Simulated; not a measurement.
Ba (fcc, Cu type)

```yaml
crystal:
  lattice:
    - [0.00000, 3.07769, 3.07769]
    - [3.07769, 0.00000, 3.07769]
    - [3.07769, 3.07769, 0.00000]
  atoms:
    - { symbol: Ba, position: [0.00000, 0.00000, 0.00000] }
```

The slice is a {100} plane (indices of the conventional cell) through the point (0.000, 0.000, 0.000) (fractional), spanned by u = [100] and v = [0 1 -1] in vectors of this cell: u (4.35 Å) and v (4.35 Å, at 90° to u). It covers one period; positions are fractions (u, v).

Level of theory: PBEsol (plane waves to 420 eV, PAW, scalar-relativistic). k mesh 13×13×13. Near the nuclei the fields are pseudised (PAW); where an atom keeps semicore shells as valence, they peak there. Ba was relaxed with its symmetry unable to fall. This structure of Ba comes from the Materials Project and wasn't matched to a measured cell, so whether it has been observed is unchecked; the measured ambient cells at hand have space group No. 229.

**Question.** What is the valence density on the shortest Ba–Ba line in this plane (4.35 Å), at its midpoint?

**Answer.** 0.04 e/Å³.

**Question.** What is the ELF at the midpoint of the shortest Ba–Ba line in this plane (4.35 Å)?

**Answer.** 0.14.

**Question.** Predict the map of the electron localisation function (ELF) on the slice.

**Answer.** 
```
|xxxx%@@%*:         :*%@@%xxx|
|xxx#@@@%+:         :+%@@@#xx|
|xx#@@@@#=.    .    .=#@@@@#x|
|%%@@@@%*-.   ...   .-*%@@@@%|
|@@@@@%#=:    .:.    :=#%@@@@|
|@@@@%#=:.   .:::.   .:=#%@@@|
|%%%#*=:.   .:---:.   .:=*#%%|
|**+=-:.   .:-===-:.   .:-=+*|
|-::..    ..-==+==-..    ..::|
|        ..-=+++++=-..       |
|       .:-=++***++=-:.      |
|      .:-=++*****++=-:.     |
|    ..:-==+*******+==-:..   |
|   ..::-=++*******++=-::..  |
|    ..:-==+*******+==-:..   |
|      .:-=++*****++=-:.     |
|       .:-=++***++=-:.      |
|        ..-=+++++=-..       |
|-::..    ..-==+==-..    ..::|
|**+=-:.   .:-===-:.   .:-=+*|
|%%%#*=:.   .:---:.   .:=*#%%|
|@@@@%#=:.   .:::.   .:=#%@@@|
|@@@@@%#=:    .:.    :=#%@@@@|
|%%@@@@%*-.   ...   .-*%@@@@%|
|xx#@@@@#=.    .    .=#@@@@#x|
|xxx#@@@%+:         :+%@@@#xx|
|xxxx%@@%*:         :*%@@%xxx|
|xxxx%@@%*-         -*%@@%xxx|
```
Scale: ten equal steps from 0.10 (start of ' ') to 0.87 (end of '@'), in the order ' .:-=+*#%@'. Values: electron localisation function (ELF). The map has 28 points along u (one character each, u = 0 at the left) and 28 along v (v = 0 in the bottom row). Points within 0.5 Å of a nucleus are blanked (x), as the pseudised field means little there.
